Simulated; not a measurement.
**Calculated electric field gradients for Li₄CrO₅**

The cell is a computed structure from the Materials Project (it need not be an observed phase), atoms as given.

Space group P-1 (No. 2); a = 4.9946, b = 5.1159, c = 7.5657 Å, α = 106.33°, β = 102.92°, γ = 102.24°.

| site | Wyckoff | site symmetry | x | y | z |
| --- | --- | --- | --- | --- | --- |
| Li1 | 2i | 1 | 0.5871 | 0.1888 | 0.7064 |
| Li2 | 1b | -1 | 0.0000 | 0.0000 | 0.5000 |
| Li3 | 1d | -1 | 0.5000 | 0.0000 | 0.0000 |
| Li4 | 2i | 1 | 0.2081 | 0.3916 | 0.9035 |
| Li5 | 2i | 1 | 0.6825 | 0.3826 | 0.3898 |
| Cr | 2i | 1 | 0.0922 | 0.2501 | 0.2183 |
| O11 | 2i | 1 | 0.8754 | 0.1973 | 0.9777 |
| O12 | 2i | 1 | 0.7847 | 0.0140 | 0.2455 |
| O13 | 2i | 1 | 0.3183 | 0.1811 | 0.4132 |
| O14 | 2i | 1 | 0.9458 | 0.4312 | 0.6599 |
| O15 | 2i | 1 | 0.5869 | 0.6112 | 0.8419 |

One atom of each set is listed.

Computed with an electronic-structure code: DFT, r2SCAN, plane waves and PAW, scalar-relativistic, 500 eV cutoff, Γ-centred 5×5×4 k-points, Fermi–Dirac smearing 0.02 eV.

Conventions: |V_zz| ≥ |V_yy| ≥ |V_xx|, η = (V_xx − V_yy)/V_zz, C_Q = eQV_zz/h. ν_Q = 3|C_Q|/[2I(2I − 1)].

Li-6: I = 1, Q = -0.8080 mb; Cr-53: I = 3/2, Q = -150.0 mb; O-17: I = 5/2, Q = -25.58 mb. Quadrupole moments are those of Pyykkö's year-2017 table.

(1) Which values are expected at the nuclei?

## Answers

(1) 

```json
{"site": "Li1", "atoms": "2", "first shell": "6 O at 2.06–2.31 Å", "C_Q (MHz)": "0.002", "η": "0.90", "ν_Q (MHz)": "0.003"}
{"site": "Li2", "atoms": "1", "first shell": "6 O at 2.00–2.30 Å", "C_Q (MHz)": "-0.005", "η": "0.27", "ν_Q (MHz)": "0.007"}
{"site": "Li3", "atoms": "1", "first shell": "6 O at 2.00–2.20 Å", "C_Q (MHz)": "-0.002", "η": "0.69", "ν_Q (MHz)": "0.003"}
{"site": "Li4", "atoms": "2", "first shell": "6 O at 1.97–2.21 Å", "C_Q (MHz)": "0.001", "η": "0.52", "ν_Q (MHz)": "0.001"}
{"site": "Li5", "atoms": "2", "first shell": "6 O at 1.96–2.31 Å", "C_Q (MHz)": "-0.002", "η": "0.13", "ν_Q (MHz)": "0.003"}
{"site": "Cr", "atoms": "2", "first shell": "5 O at 1.70–1.83 Å", "C_Q (MHz)": "-29.1", "η": "0.09", "ν_Q (MHz)": "14.6"}
{"site": "O11", "atoms": "2", "first shell": "1 Cr at 1.81 Å, 4 Li at 2.00–2.21 Å", "C_Q (MHz)": "-3.49", "η": "0.68", "ν_Q (MHz)": "0.523"}
{"site": "O12", "atoms": "2", "first shell": "1 Cr at 1.83 Å, 5 Li at 2.01–2.12 Å", "C_Q (MHz)": "-3.70", "η": "0.64", "ν_Q (MHz)": "0.554"}
{"site": "O13", "atoms": "2", "first shell": "1 Cr at 1.81 Å, 5 Li at 1.96–2.31 Å", "C_Q (MHz)": "-4.29", "η": "0.51", "ν_Q (MHz)": "0.643"}
{"site": "O14", "atoms": "2", "first shell": "1 Cr at 1.70 Å, 4 Li at 2.06–2.11 Å; also 1 Li at 2.30 Å", "C_Q (MHz)": "-3.06", "η": "0.04", "ν_Q (MHz)": "0.459"}
{"site": "O15", "atoms": "2", "first shell": "1 Cr at 1.82 Å, 5 Li at 1.97–2.20 Å", "C_Q (MHz)": "-3.67", "η": "0.52", "ν_Q (MHz)": "0.550"}
```

At Cr V_zz points along its shortest bond, to O (within 3°). At O14 V_zz points along its shortest bond, to Cr (within 3°).

At this cell the r2SCAN pressure is -7 GPa, so with r2SCAN the cell would shrink if it were relaxed. The entry's cell may itself be off. The largest force is 0.9 eV/Å, so the atoms aren't at the calculated equilibrium and relaxing them would move these values. The run isn't spin-polarised; if Cr carries unpaired electrons in the real compound, its values differ. With these PAW files V_zz is typically within 2 to 3 % of all-electron values, but misses above 10 % occur on Li.

Cost: the run behind this (20 atoms in its input) took 2.6 min of wall time on one thread of Arm Neoverse V1. Launch command: `dft run input.yaml --threads 1 --pin off --max-ram 2560MiB --backend cpu --events-out ev --progress --plain --runs-dir out`. The host was shared with other jobs. The program was a development build.
